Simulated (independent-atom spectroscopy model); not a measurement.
## X-ray reflectivity of LiF / InP

Model calculation of the specular X-ray reflectivity by Parratt recursion with Névot-Croce roughness and Henke factors; no beam divergence or background; θ is the grazing angle of incidence, not 2θ. Photon energy 10000 eV; layers from the top.

```
layer  density (g/cm³)  thickness (nm)  roughness of its top (nm)
  LiF             2.59             1.7                       0.44
  InP             4.81       substrate                       0.25
```

(θ (°), log₁₀ R): (0.100, -0.02), (0.150, -0.03), (0.200, -0.06), (0.250, -0.51), (0.300, -1.24), (0.350, -1.67), (0.400, -2.02), (0.450, -2.32), (0.500, -2.59), (0.550, -2.84), (0.600, -3.08), (0.650, -3.32), (0.700, -3.56), (0.750, -3.80), (0.800, -4.06), (0.850, -4.33), (0.900, -4.63), (0.950, -4.99), (1.000, -5.44), (1.050, -6.13), (1.100, -8.49), (1.150, -6.39), (1.200, -5.87), (1.250, -5.61), (1.300, -5.46), (1.350, -5.36), (1.400, -5.30), (1.450, -5.26), (1.500, -5.24), (1.550, -5.23), (1.600, -5.24), (1.650, -5.26), (1.700, -5.28), (1.750, -5.31), (1.800, -5.35), (1.850, -5.40), (1.900, -5.44), (1.950, -5.50), (2.000, -5.56), (2.050, -5.62), (2.100, -5.69), (2.150, -5.76), (2.200, -5.83), (2.250, -5.91), (2.300, -5.99), (2.350, -6.08), (2.400, -6.16), (2.450, -6.25), (2.500, -6.35), (2.550, -6.44)

The reflectivity stays below one half from 0.25° on. Away from its ends the grid shows 1 minimum deeper than 0.02 in log₁₀ R, and log₁₀ R is -6.4 at 2.55°.
